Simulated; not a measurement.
The relaxed structure here is a generated cell of Pt: the first start was made by placing the elements on the sites of a structure type, and the end was not matched to a known phase here, so it may be hypothetical. Known forms of Pt include space group No. 225.

A relaxed structure of Pt. Space group I4/mmm (No. 139), AFLOW prototype A_tI2_139_a (A_a). Method: r2SCAN (plane waves to 500 eV, PAW, scalar-relativistic).

```cif
data_Pt
_chemical_formula_sum 'Pt1'
_space_group_name_H-M_alt 'P 1'
_space_group_IT_number 1
_cell_length_a 2.74636
_cell_length_b 2.74636
_cell_length_c 2.74636
_cell_angle_alpha 104.129
_cell_angle_beta 104.129
_cell_angle_gamma 120.783
loop_
_space_group_symop_operation_xyz
  'x, y, z'
loop_
_atom_site_label
_atom_site_type_symbol
_atom_site_fract_x
_atom_site_fract_y
_atom_site_fract_z
_atom_site_occupancy
Pt1 Pt 0.50000 0.50000 0.00000 1
```

Volume per atom: 15.47 Å³
Band gap: zero (metallic)
Density of states at the Fermi level: about 1.0 states/eV/atom (0.05 eV Fermi–Dirac broadening, 22×22×22 k-mesh)
Shortest distances: Pt–Pt 2.71 Å
k-mesh: 22×22×22

No spin polarisation in the result.

The run could not lose the symmetry of its start: the end is stationary, and may be a saddle point rather than a minimum.

It was reached from a disturbed copy of a P6₃/mmc (No. 194) cell (hcp (Mg type)), against which it lies -0.07 eV/atom.
